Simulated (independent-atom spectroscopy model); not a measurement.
# Data sheet for SmFe₄P₁₂ from an independent-atom model

Density 5.226 g/cm³ (from a DFT-relaxed cell); formula mass 746 g/mol; mass fractions Sm 20.2 %, Fe 30.0 %, P 49.9 %.

**Electron-excited X-ray lines.** Line intensities are computed for a thin foil, without absorption or detector efficiency. Only a fixed set of main lines is modelled (Kα, Kβ; from Sc Lℓ, Lη, Lα, Lβ1-4,6,15, Lγ1-3; from Gd Mα and Mβ, which are rough), and Siegbahn partners within 80 eV are merged at their weighted mean. Lines under 0.5 % are left out.

Conditions: 80 keV beam, spectrum up to 40 keV.

```
energy (keV)  assignment  relative intensity
       0.615       Fe Lℓ                 3.1
       0.628       Fe Lη                0.83
       0.705    Fe Lα1,2                29.1
       0.718      Fe Lβ1                 8.3
       0.792    Fe Lβ3,4                 1.6
       2.010     P Kα1,2               100.0
       2.136     P Kβ1,3                 4.4
       5.633    Sm Lα1,2                 7.8
       6.196      Sm Lβ4                0.51
       6.206      Sm Lβ1                 3.4
       6.317      Sm Lβ3                0.74
       6.400    Fe Kα1,2                33.3
       6.587   Sm Lβ2,15                 1.3
       7.058    Fe Kβ1,3                 4.5
       7.183      Sm Lγ1                0.59
```

**X-ray fluorescence.** Calculated with the Sherman equation for a thick sample under monochromatic light: primary fluorescence only, ideal detector. Only a fixed set of main lines is modelled (Kα, Kβ; from Sc Lℓ, Lη, Lα, Lβ1-4,6,15, Lγ1-3; from Gd Mα and Mβ, which are rough), and Siegbahn partners within 80 eV are merged at their weighted mean. Lines under 1 keV or 0.3 % are left out.

Conditions: 20.216 keV photons, incidence 60°, take-off 40° from the surface.

```tsv
energy (keV)	assignment	relative intensity	depth (μm)
2.010	P Kα1,2	0.75	0.97
4.993	Sm Lℓ	0.39	4.6
5.633	Sm Lα1,2	13.2	6.3
6.196	Sm Lβ4	2.1	8.0
6.206	Sm Lβ1	10.3	8.0
6.317	Sm Lβ3	3.2	8.3
6.400	Fe Kα1,2	100.0	8.6
6.587	Sm Lβ2,15	3.2	9.3
7.058	Fe Kβ1,3	11.9	7.6
7.183	Sm Lγ1	1.1	4.8
7.482	Sm Lγ2,3	0.73	4.8
```

The depth is the 1/e sampling depth of each line in this geometry.

**X-ray optical constants.** With n = 1 − δ + iβ, δ and β are computed by summing Henke factors over the formula unit; they are rough near edges. The attenuation length counts photoabsorption alone, and no critical angle is given where β exceeds 0.3 δ.

```csv
hν (eV),δ,β,attenuation length (μm),critical angle (°)
183.3,1.169e-02,1.351e-02,0.0399,–
277,8.391e-03,5.194e-03,0.0686,–
411,4.412e-03,1.651e-03,0.145,–
493,3.125e-03,9.294e-04,0.215,4.53
524.9,2.755e-03,7.612e-04,0.247,4.25
1486.7,4.024e-04,8.839e-05,0.751,1.63
2293.2,1.725e-04,4.394e-05,0.979,1.06
6403.8,2.359e-05,1.037e-06,14.9,0.394
6430,2.337e-05,1.021e-06,15.0,0.392
15400,4.285e-06,1.274e-07,50.3,0.168
```

The total electron density is 1.46 per Å³.
